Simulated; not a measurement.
**AlH3 and its competing phases**

Computed with an electronic-structure code, DFT PBE, scalar-relativistic, plane waves, PAW. All cells share a 420 eV cutoff and Γ-centred k meshes spaced at most about 0.3 Å⁻¹ (2π included). No spin polarisation.

Energies over the elements count from the elements' standard structures at the same level (H₂ as a molecule), with no fitted energy shifts.

Temperature and zero-point effects are left out. No dispersion correction is applied, so the spacing and binding between layers, chains or molecules are poorly described (P-1), and this can change margins and order among such cells. With hydrogen, zero-point motion can shift formation energies by some tens of meV/atom.

The competitors are the elements and 1 reference phase of this chemical system (from databases or known types: AlH3), relaxed at the same level; other known phases may be missing.

The candidate was reached from: a relaxed cell, shaken at random and relaxed again.

```
Al H
1.0
     2.61056    0.00000    0.00000
     1.20134    5.10477    0.00000
     0.00049    0.10633    6.63012
Al H
2 6
Direct
  0.50000 0.50000 0.50000
  0.50000 0.50000 0.00000
  0.89756 0.72238 0.95490
  0.89754 0.72237 0.53965
  0.10246 0.27763 0.46035
  0.10243 0.27762 0.04510
  0.54214 0.40839 0.75112
  0.45786 0.59161 0.24888
```

Q: Where does it stand against these competitors?

A: Not the lowest form: another structure of the same formula lies lower. Its formation energy is 0.021 eV/atom. The lowest competing phase at this composition is this:

```json
{"phase": "AlH3", "space group": "Fd-3m (No. 227)", "source": "Materials Project", "share of atoms": "1.0000", "ΔE_f (eV/atom)": "-0.012"}
```

The candidate lies 33 meV/atom above this phase. The candidate matches no cell in the subsets of the Crystallography Open Database and the Materials Project at hand. That margin is within the range where metastable phases are often made. Checks: phonons real on a 4×1×1 q mesh, imaginary between its points (to 92i cm⁻¹, which can come from the interpolation). The Crystallography Open Database lists this formula in another space group (No. 58, 167).
